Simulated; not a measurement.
The relaxed structure here is a generated cell of MoS2: the first start was made by a random draw of sites in a space group, and the end was not matched to a known phase here, so it may be hypothetical. Known forms of MoS2 include space group No. 160, 194.

One stationary structure of MoS2. Method: PBE (plane waves to 420 eV, PAW, scalar-relativistic).

```xyz
6
Lattice="5.1630 0.0000 0.0000 0.0000 5.1630 0.0000 0.0000 0.0000 5.1630" Properties=species:S:1:pos:R:3 pbc="T T T"
Mo     2.5815     2.5815     2.5815
Mo     0.0000     0.0000     0.0000
S      3.8722     1.2907     1.2907
S      3.8722     3.8722     3.8722
S      1.2907     3.8722     1.2907
S      1.2907     1.2907     3.8722
```

Question: Determine the symmetry and give the standard cell with its independent sites.

Answer: Space group Pn-3m, origin choice 1 (No. 224); a = b = c = 5.1630 Å, α = β = γ = 90.00°

```json
[
 {"atom": "Mo", "site": "2a", "symmetry": "-43m", "x": "0.0000", "y": "0.0000", "z": "0.0000"},
 {"atom": "S", "site": "4c", "symmetry": ".-3m", "x": "0.7500", "y": "0.7500", "z": "0.7500"}
]
```

This is the AFLOW prototype A2B_cP6_224_b_a (C3, as in Cu2O).

Question: Give the shortest distances between elements (the closest pairs, up to four, under 3.6 Å).

Answer: Mo–S 2.24 Å.

```json
{
  "volume_per_atom": "22.94 Å³",
  "band_gap": "no gap (metallic)",
  "Density of states at the Fermi level": "about 0.58 states/eV/atom (0.05 eV Fermi–Dirac broadening, 9×9×9 k-mesh)"
}
```

The final calculation was run without spin polarisation, so it does not rule out a magnetic state.

The run could not lose the symmetry of its start, so the end can be a saddle point.
